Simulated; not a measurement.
## Is this Te₈MoW₃ structure stable?

The structure comes from a generated guess, relaxed at this level; another structure or a mixture of phases may lie lower.

Computed with DFT PBE, scalar-relativistic, plane waves, PAW. Plane waves to 420 eV, a 12×12×1 mesh through Γ for the 12-atom cell and 0.02 eV Gaussian smearing; no spin polarisation.

```cif
data_structure
_symmetry_space_group_name_H-M 'P-6m2'
_symmetry_Int_Tables_number 187
_cell_length_a 3.5587
_cell_length_b 3.5587
_cell_length_c 30.8223
_cell_angle_alpha 90.000
_cell_angle_beta 90.000
_cell_angle_gamma 120.000
_cell_volume 338.05
loop_
_atom_site_label
_atom_site_type_symbol
_atom_site_symmetry_multiplicity
_atom_site_Wyckoff_symbol
_atom_site_fract_x
_atom_site_fract_y
_atom_site_fract_z
_atom_site_occupancy
Te1 Te 2 h 0.33333 0.66667 0.94136 1
Te2 Te 2 h 0.33333 0.66667 0.44114 1
Te3 Te 2 i 0.66667 0.33333 0.69151 1
Te4 Te 2 i 0.66667 0.33333 0.19076 1
Mo1 Mo 1 e 0.66667 0.33333 0.00000 1
W1 W 2 h 0.33333 0.66667 0.75037 1
W2 W 1 f 0.66667 0.33333 0.50000 1
```

Formation energies are uncorrected and refer to the elements' standard structures at the same level.

Question: These tests were run: energy against the elements; phonons on a 2×2×1 q mesh; elastic tensor. What do they show?

Answer:

```tsv
test	result
energy against the elements	−0.118 eV/atom
phonons on a 2×2×1 q mesh	no imaginary mode on the mesh
elastic tensor	least eigenvalue 4 GPa
```

It fails none of these tests. Other phases of the system weren't compared here, so this isn't yet thermodynamic stability.

Weakly bound directions are ill-defined at this level, which has no dispersion term. These runs have no spin–orbit coupling, which can matter for Te and W. The reference form of Te is held partly by dispersion forces, which this level lacks. The run for the phonons used a 12×12×1 k mesh. The run for the elastic tensor used a 12×12×1 k mesh.

Wall time of the runs, where recorded: PBE single point (12 atoms), 9.7 s; PBE cell relaxation (2 runs, 12 atoms), 81 s to 2.5 min each; PBE elastic-constant run (12 atoms), 26 min; PBE phonon run, 51 min. They ran on 4 threads of Intel Xeon at 2.7 GHz. Launch command: `dft run input.yaml --threads 4 --pin off --max-ram 8192MiB --backend cpu --events-out ev --progress --plain --runs-dir out`. This isn't a like-for-like benchmark. The hosts were shared with other jobs. The program was a development build.
